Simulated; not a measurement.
Polymorphs of GaN, each relaxed with LDA in a plane-wave PAW code:

A: wurtzite (P6_3mc), a = b = 3.1516 Å, c = 5.1382 Å, α = β = 90.00°, γ = 120.00°

B: P6_3/mmc, a = b = 3.154 Å, c = 7.599 Å, α = β = 90.00°, γ = 120.00°

C: rock salt (Fm-3m), a = b = c = 4.1811 Å, α = β = γ = 90.00°

D: zinc blende (F-43m), a = b = c = 4.4552 Å, α = β = γ = 90.00°

Problem. Put the candidates in order of energy per atom at 0 K, lowest first, for LDA.

Solution. A (+0 meV/atom), D (+6 meV/atom), C (+441 meV/atom), B (+476 meV/atom)

Problem. Give each one's gap.

Solution. A 2.13 eV; B 1.22 eV; C 0.59 eV; D 1.96 eV.

Not the usual ambient phase: B; C. Weakly bound layers, chains or molecules computed without a dispersion correction, so cells and soft constants are ill determined: B. All cells were relaxed under the symmetry of their starts (and spin orders); stability against distortions was not tested throughout. Scalar-relativistic: spin–orbit coupling is off unless named, which matters more the heavier the elements.

Energies hold the estimated change up to a 700 eV cutoff; steps of a few meV lie near the error of the meshes.

Potentials: the earlier of the program's two PAW sets. The files were generated under PBE; for other functionals the program regenerates the frozen cores, and for LDA and PBEsol the local potential too.
